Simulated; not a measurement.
Input:

SnO2:
Space group Pa-3 (No. 205); a = b = c = 5.101 Å, α = β = γ = 90.00°

| atom | site | symmetry | x | y | z |
|---|---|---|---|---|---|
| Sn | 4a | .-3. | 0.0000 | 0.0000 | 0.0000 |
| O | 8c | .3. | 0.3397 | 0.3397 | 0.3397 |

This is the r²SCAN-relaxed structure.

Question: All from r²SCAN in a plane-wave PAW code, unless another level is named. Estimate the Bader charges.

Answer: Sn +2.60, O -1.30 e.

The workflow started from a Materials Project entry (that database holds measured and hypothetical structures alike); the Crystallography Open Database copy checked does not list it. It is not the phase usual at ambient conditions (space group No. 136). The cell was relaxed with r²SCAN under the symmetry of its start; its stability against distortions is not shown here. Scalar-relativistic: spin–orbit coupling is off unless named, which matters more the heavier the elements.

Potentials: the later of the program's two PAW sets.
